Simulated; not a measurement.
Mg2Ge (anti-fluorite, Fm-3m) at seven volumes, r²SCAN in a plane-wave PAW code, scaled uniformly. One row is withheld.

```tsv
V (Å³/atom)	P (GPa)	gap on the k-mesh (eV)
19.573	6.35	0.36
20.218	?	?
20.863	1.80	0.41
21.509	-0.01	0.44
22.154	-1.56	0.46
22.799	-2.89	0.48
23.444	-4.04	0.50
```

Question: Fit the shown pressures and predict the withheld one.

Answer: P = (3/2)B₀(x^(7/2) − x^(5/2))[1 + (3/4)(B′ − 4)(x − 1)] with x = (V₀/V)^(2/3). Least squares on the six rows gives V₀ = 21.506 Å³/atom, B₀ = 55.7 GPa, B′ = 4.05. At V = 20.218, x = 1.0420 and P = 3.90 GPa. The run itself gave 3.90 GPa.

Question: Do the same for the gap.

Answer: A parabola in y = ln(V/V₀) gives E_g = 0.44 + (0.8)y + (-1)y² eV; at y = -0.0618 that is 0.39 eV. The run gave 0.39 eV.

The cell was relaxed with r²SCAN under the symmetry of its start; of distortions, only those at the zone centre were tested. Scalar-relativistic: spin–orbit coupling is off unless named, which matters more the heavier the elements.

Potentials: the later of the program's two PAW sets.
